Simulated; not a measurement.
A starting guess for Sb:

```
CELL_PARAMETERS angstrom
      2.17271     1.25441     3.74778
     -2.17271     1.25441     3.74778
      0.00000    -2.50883     3.74778
ATOMIC_POSITIONS crystal
  Sb 0.23300 0.23300 0.23300
  Sb 0.76700 0.76700 0.76700
```

### Question
What pressure and largest force component does the unnamed program at the PBEsol level (PAW) find here?

### Answer
-0.7 GPa and 0.10 eV/Å.

### Question
Cell and atoms are relaxed under the start's symmetry. What changes?

### Answer
The volume shrinks by 2.3 % and the energy changes by -3 meV/atom; space group R-3m. Structure at the end of this first relaxation, on a coarse k-mesh:
```
CELL_PARAMETERS angstrom
      2.16348     1.24909     3.69411
     -2.16348     1.24909     3.69411
      0.00000    -2.49817     3.69411
ATOMIC_POSITIONS crystal
  Sb 0.23505 0.23505 0.23505
  Sb 0.76495 0.76495 0.76495
```

Symmetry was held in the PBEsol relaxation. Spin–orbit coupling is left out wherever it is not named.

Potentials: the later of the program's two PAW sets.
